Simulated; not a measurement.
TePb (rock salt, space group No. 225) at seven volumes, plane-wave PAW LDA, scaled uniformly. One row is withheld.

| V (Å³/atom) | P (GPa) | gap on the k-mesh (eV) |
|---|---|---|
| 29.551 | 5.71 | 0.34 |
| 30.525 | 3.48 | 0.43 |
| 31.500 | ? | ? |
| 32.474 | 0.00 | 0.58 |
| 33.448 | -1.35 | 0.64 |
| 34.422 | -2.49 | 0.70 |
| 35.397 | -3.46 | 0.74 |

Fit the shown pressures and predict the withheld one.

Third-order Birch–Murnaghan: P = (3/2)B₀(x^(7/2) − x^(5/2))[1 + (3/4)(B′ − 4)(x − 1)] with x = (V₀/V)^(2/3). Least squares on the six rows gives V₀ = 32.474 Å³/atom, B₀ = 48.81 GPa, B′ = 4.55. At V = 31.500, x = 1.0205 and P = 1.59 GPa. The run itself gave 1.59 GPa.

Do the same for the gap.

A parabola in y = ln(V/V₀) gives E_g = 0.58 + (2.2)y + (-4)y² eV; at y = -0.0305 that is 0.51 eV. The run gave 0.51 eV.

Space group Fm-3m (rock salt). Symmetry was held in the LDA relaxation. Scalar-relativistic: spin–orbit coupling is off unless named, which matters more the heavier the elements.

Potentials: the earlier of the program's two PAW sets. The files were generated under PBE; for other functionals the program regenerates the frozen cores, and for LDA and PBEsol the local potential too.
